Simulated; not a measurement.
TaRe₃:
```xyz
4
Lattice="-1.9708 1.9708 3.9525 1.9708 -1.9708 3.9525 1.9708 1.9708 -3.9525" Properties=species:S:1:pos:R:3 pbc="T T T"
Re     0.0000     0.0000     3.9525
Re     0.0000     1.9708     1.9762
Re     1.9708     0.0000     1.9762
Ta     0.0000     0.0000     0.0000
```

Relaxed with PBEsol. Special points in fractions of this cell's reciprocal vectors: Γ (0.000, 0.000, 0.000); X (0.000, 0.000, 0.500); P (0.250, 0.250, 0.250); N (0.000, 0.500, 0.000); M (0.500, 0.500, -0.500); S (0.312, 0.688, -0.312); S0 (-0.312, 0.312, 0.312); R (-0.124, 0.124, 0.500); G (0.500, 0.500, -0.124).

Task: List the band energies nearest the Fermi level at these points for DFT-PBEsol with spin–orbit coupling with PAW potentials.

Result: In eV from the Fermi level; about four levels below and three above (degenerate sets whole), none deeper than 8.9 eV; points with the same levels are listed once.

| k | below | above |
|---|---|---|
| Γ | -1.17 -1.17 -0.81 -0.81 | 0.29 0.29 0.85 0.85 |
| X | -0.94 -0.94 -0.20 -0.20 | 0.37 0.37 0.61 0.61 |
| P | -0.52 -0.52 -0.21 -0.21 | 2.70 2.70 3.72 3.72 |
| N | -2.04 -2.04 -1.31 -1.31 | 0.38 0.38 0.58 0.58 |
| M | -1.22 -1.22 -0.50 -0.50 | 0.46 0.46 0.76 0.76 |
| S | -1.33 -1.33 -0.69 -0.69 | 0.05 0.05 0.48 0.48 |
| R | -0.70 -0.70 -0.25 -0.25 | 0.82 0.82 1.43 1.43 |

Space group I4/mmm. A made-up cell: these elements were put on the sites of a structure type; neither database checked (COD, Materials Project) lists it. Its standing as an ambient phase is unchecked. The cell was relaxed with PBEsol under the symmetry of its start; whether a distortion lowers the energy is not shown. No spin polarisation was allowed.

Potentials: the earlier of the program's two PAW sets. The files were generated under PBE; for other functionals the program regenerates the frozen cores, and for LDA and PBEsol the local potential too.
